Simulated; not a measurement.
**How far is PAW off for LaCl?**

```
CELL_PARAMETERS angstrom
2.00943 1.16014 9.01089
-2.00943 1.16014 9.01089
0.00000 -2.32029 9.01089
ATOMIC_POSITIONS crystal
La 0.22101 0.22101 0.22101
La 0.77899 0.77899 0.77899
Cl 0.38430 0.38430 0.38430
Cl 0.61570 0.61570 0.61570
```

Atom numbers follow the list: La1, La2, Cl3, Cl4.

The cell is COD entry 4344186, as deposited and not checked against the literature; nothing was relaxed. The listed cell was then made from it by scaling, straining or moving an atom.

No spin–orbit coupling, which matters for the heavy atoms here.

All numbers are computed: DFT, PBEsol, PAW with the program's default frozen-core files, scalar-relativistic; DFT, PBEsol, all-electron LAPW, scalar-relativistic.

For PAW: a Γ-centred 8×8×8 k mesh, Fermi–Dirac smearing of 0.03 eV, cutoff 420 eV, no spin polarisation; the PAW files were made with PBE, and the program remakes their frozen cores for this functional. LAPW targets a basis error of 0.5 meV/atom. The runs share mesh, smearing and spin set-up. Plane-wave (PAW) pressures include the program's estimate of the Pulay term.

Stress and pressure are positive in compression.

The change that made this cell: volume scaled by 0.94.

PAW results:

```tsv
quantity	PAW
pressure (GPa)	0.48
stress xx (GPa)	0.42
stress zz (GPa)	0.61
force on La1, z (eV/Å)	-0.399
force on Cl3, z (eV/Å)	-0.156
```

Task: What does LAPW (all electrons) give for the same quantities?

Result: 
```csv
quantity,LAPW
pressure (GPa),0.51
stress xx (GPa),0.44
stress zz (GPa),0.63
"force on La1, z (eV/Å)",-0.401
"force on Cl3, z (eV/Å)",-0.159
```

Run times: of two timed runs behind this (inputs of 4 atoms), the shorter took 15 s of wall time and the longer 84 s, on one thread of Arm Neoverse V2. Launch command: `dft run input.yaml --threads 1 --pin off --max-ram 4096MiB --backend cpu --events-out ev --progress --plain --runs-dir out`. The hosts were shared with other jobs. The program was a development build.
